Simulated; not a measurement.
## CmSb in the CrB-type structure

Method: PBE, scalar-relativistic; collinear spin; PAW, 420 eV, 8×8×8 k-mesh, Gaussian smearing of 0.05 eV; PAW files: the program's generated set soft_2.

```
Cm Sb
1.0
     2.08033   -5.93622    0.00000
     2.08033    5.93622    0.00000
     0.00000    0.00000    4.81093
Cm Sb
2 2
Direct
  0.87948 0.12052 0.25000
  0.12052 0.87948 0.75000
  0.61514 0.38486 0.25000
  0.38486 0.61514 0.75000
```

This is a trial structure: such lanthanide and actinide compounds mostly take the rock-salt structure.

The geometry is fixed. Moments are started on Cm in several ways. Signs follow the order of those atoms. q is the propagation vector of an order in a doubled cell, in units of this cell's reciprocal vectors; doubled cells take an equivalent mesh or are counted from a ferromagnetic run in the same cell, unless said otherwise. Energies count from the first row, the state in which the cell was relaxed.

The starts:
- ferromagnetic
- no spin polarisation
- antiferromagnetic in the cell, signs +-
- antiparallel, q = (0, 0, 1/2), signs ++--
- antiparallel, q = (0, 1/2, 0), signs ++--

(1) Which start ends lowest?

Answer:

(1) Lowest: ferromagnetic.

| start | largest typed moment (μB) | ΔE (meV/atom) | gap on the mesh (eV) | P (GPa) | final spin moments (μB) |
| --- | --- | --- | --- | --- | --- |
| ferromagnetic | 7.44* | 0.0 | metal | 0.0 | Cm 6.77; Sb -0.09 |
| no spin polarisation | 0.00 | 2530.5 | metal | -5.4 | none |
| antiferromagnetic in the cell, signs +- | 7.00 | 8.3 | metal | 0.1 | Cm 6.71, -6.71 |
| antiparallel, q = (0, 0, 1/2), signs ++-- | 7.00 | 2.5 | metal | 0.0 | Cm 6.74, -6.74 |
| antiparallel, q = (0, 1/2, 0), signs ++-- | 7.00 | 6.9 | metal | 0.1 | Cm 6.72, -6.72 |

A star marks runs that didn't start from the typed moments alone: they went on from the state of an earlier run.

1 further start is left out (unconverged or without a whole record).

The next distinct energy lies only 2.5 meV/atom above the lowest at one geometry; relaxing each state, or a finer mesh, could change the order.

The program noted a lower state or an instability beside: antiferromagnetic in the cell, signs +-; antiparallel, q = (0, 0, 1/2), signs ++--; antiparallel, q = (0, 1/2, 0), signs ++--. The lower rows of the table may be what it saw.

The atoms aren't at rest in: no spin polarisation (forces up to 0.66 eV/Å), so relaxing would lower that row.

The row without spin polarisation prices the pairing of the open shell's electrons, not a magnetic ordering energy.

Only orders that fit these small cells were tried, so the real crystal's order may be another.

Hund's first rule gives Cm³⁺ with 7 f electrons 7 unpaired spins, a spin moment of 7 μB; the run has 6.77 μB on Cm (atomic spheres) and 7.21 f electrons on orthogonalised orbitals. The moment is close to the ion's, so in this run the shell is localised and nearly fully polarised.

Without a U the 5f levels of Cm lie too near the Fermi level, so their share of the states there, and what hangs on it, is overstated. Spin–orbit coupling is left out. Site moments are of spin, integrated over atomic spheres.

The open shells may stand above their lowest state.

Timing: 7 of the runs behind this (inputs of 4 to 8 atoms) needed 22 s to 3 min of wall time each (median 1.8 min), on 2 threads (processor not recorded). Of these: PBE single point (5 runs, 4 to 8 atoms), 22 s to 3 min each; PBE fixed-volume relaxation (4 atoms), 1.8 min. This isn't a like-for-like benchmark. The program was a development build.
